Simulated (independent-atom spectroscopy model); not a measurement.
## Photoelectron survey of LuH₃

Material: LuH₃, density 8.645 g/cm³ (from a DFT-relaxed cell). Peak areas are calculated for a homogeneous solid (computed cross sections, dipole angular factors, TPP-2M paths, tabulated binding energies of the elements, no chemical shifts). The TPP-2M gap parameter is set to 0, which shortens the paths if the solid is an insulator. At this photon energy non-dipole terms are ignored and TPP-2M is extrapolated. Listed are full shells bound by more than 14 eV, with kinetic energy above 150 eV and area above 1 % of the strongest (a doublet is listed only if both partners pass the cuts on binding and kinetic energy, and then whole if its stronger partner passes 1 %); Auger lines and the 2s levels of N, O and F are left out, and shallow levels are bands in real solids.

Conditions: photon energy 9251.7 eV, 45° between source and analyser.

```
binding energy (eV)  assignment  relative intensity
               26.7    Lu 5p3/2                 3.4
               33.6    Lu 5p1/2                 2.2
               57.3       Lu 5s                 2.5
              196.3    Lu 4d5/2                14.3
              206.1    Lu 4d3/2                10.7
              359.2    Lu 4p3/2                25.9
              412.4    Lu 4p1/2                15.8
              506.8       Lu 4s                14.4
             1589.0    Lu 3d5/2                64.1
             1639.0    Lu 3d3/2                47.4
             2024.0    Lu 3p3/2               100.0
             2264.0    Lu 3p1/2                58.0
             2491.0       Lu 3s                45.9
```

No peak is listed for H: its lines are not excited, lie outside the range or fall under the cut.
